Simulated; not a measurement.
hypothetical BAs (rock salt), conventional cell a = b = c = 4.5666 Å, α = β = γ = 90.00°. The calculation uses the primitive cell of 2 atoms, to which meshes and values per cell refer.

The volume is varied about the relaxed value V₀ at fixed cell shape. Symmetry pins the atoms to their sites.

Calculation: PBEsol (plane waves to 420 eV, PAW, scalar-relativistic). k mesh 18×18×18 (Γ-centred), Fermi-Dirac smearing 0.05 eV. E stands for the smeared free energy. BAs was placed on the rocksalt prototype; in this space group it isn't among the measured cells at hand, so it is a hypothetical phase, unless it forms under other conditions; the measured ambient cells at hand have space group No. 216. BAs was relaxed with its symmetry unable to fall. The zero of ΔE is the relaxed starting cell. The last digit holds for this mesh only.

```
V (Å³/atom)  ΔE (meV/atom)
-----------  -------------
11.189                21.3
11.308                14.5
11.428                 9.1
11.547                 5.0
11.666                 2.2
11.785                 0.5
11.904                 0.0
12.023                 0.5
12.142                 2.0
12.261                 4.5
12.380                 7.9
12.499                12.2
12.618                17.2
```

Task: What bulk modulus B₀ follows from a third-order Birch-Murnaghan fit?

Result: 143 GPa.

Task: What is the fitted pressure derivative B₀′?

Result: 4.3.

(A scan under strain: stresses follow from slopes of the energy per volume, elastic moduli from its curvatures.)
